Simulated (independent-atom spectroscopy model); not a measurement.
Simulated: specular X-ray reflectivity by Parratt recursion with Névot-Croce roughness and Henke factors; no beam divergence or background; θ is the grazing angle of incidence, not 2θ. Photon energy 17479.3 eV (λ = 0.7093 Å).

Problem. A film of TaN lies on SiO₂ (density 2.2 g/cm³, roughness 0.44 nm). What thickness, density and surface roughness give this curve?

(θ (°), log₁₀ R): (0.100, -0.05), (0.150, -0.12), (0.200, -0.29), (0.250, -0.68), (0.300, -1.53), (0.350, -2.78), (0.400, -2.04), (0.450, -2.05), (0.500, -2.43), (0.550, -3.30), (0.600, -3.59), (0.650, -3.06), (0.700, -3.04), (0.750, -3.34), (0.800, -4.05), (0.850, -4.45), (0.900, -3.92), (0.950, -3.83), (1.000, -4.05), (1.050, -4.58), (1.100, -5.12), (1.150, -4.72), (1.200, -4.57), (1.250, -4.71), (1.300, -5.10), (1.350, -5.61), (1.400, -5.48), (1.450, -5.31), (1.500, -5.38), (1.550, -5.66), (1.600, -6.07), (1.650, -6.17), (1.700, -6.05), (1.750, -6.07), (1.800, -6.27), (1.850, -6.60), (1.900, -6.80), (1.950, -6.78), (2.000, -6.79), (2.050, -6.94), (2.100, -7.19), (2.150, -7.42), (2.200, -7.49), (2.250, -7.53), (2.300, -7.65), (2.350, -7.85), (2.400, -8.07), (2.450, -8.21), (2.500, -8.29), (2.550, -8.41), (2.600, -8.58), (2.650, -8.78), (2.700, -8.94)

Solution. The curve was made with thickness 7.58 nm, density 12.26 g/cm³ and roughness 0.33 nm. In a fit the fringe spacing fixes the thickness, the fringe contrast, and the critical angle where the film's is the higher one, the density, and the decay at high angle the roughness. Three successive clear minima on this grid, from 1.35° to 1.9°, give λ/(2Δsin θ) ≈ 7.4 nm without a refraction correction.
